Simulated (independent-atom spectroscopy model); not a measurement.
## X-ray reflectivity of MoSe₂ / VO₂ / MgO

Simulated: specular X-ray reflectivity by Parratt recursion with Névot-Croce roughness and Henke factors; no beam divergence or background; θ is the grazing angle of incidence, not 2θ. Photon energy 10000 eV; layers from the top.

```tsv
layer	density (g/cm³)	thickness (nm)	roughness of its top (nm)
MoSe₂	6.56	46.3	0.41
VO₂	4.38	7.71	0.16
MgO	3.58	substrate	0.83
```

```
θ (°)  log₁₀ R
 0.06    -0.01
 0.07    -0.01
 0.08    -0.01
 0.09    -0.01
  0.1    -0.01
 0.11    -0.01
 0.12    -0.01
 0.13    -0.02
 0.14    -0.02
 0.15    -0.02
 0.16    -0.02
 0.17    -0.02
 0.18    -0.02
 0.19    -0.03
  0.2    -0.03
 0.21    -0.03
 0.22    -0.04
 0.23    -0.04
 0.24    -0.05
 0.25    -0.06
 0.26    -0.08
 0.27    -0.14
 0.28    -0.39
 0.29    -0.57
  0.3    -0.66
 0.31    -1.00
 0.32    -1.06
 0.33    -1.00
 0.34    -1.10
 0.35    -1.32
 0.36    -1.50
 0.37    -1.46
 0.38    -1.39
 0.39    -1.43
  0.4    -1.60
 0.41    -1.86
 0.42    -1.92
 0.43    -1.76
 0.44    -1.68
 0.45    -1.74
```

The reflectivity stays below one half from 0.28° on. Away from its ends the grid shows 3 minima deeper than 0.02 in log₁₀ R, and log₁₀ R is -1.7 at 0.45°.
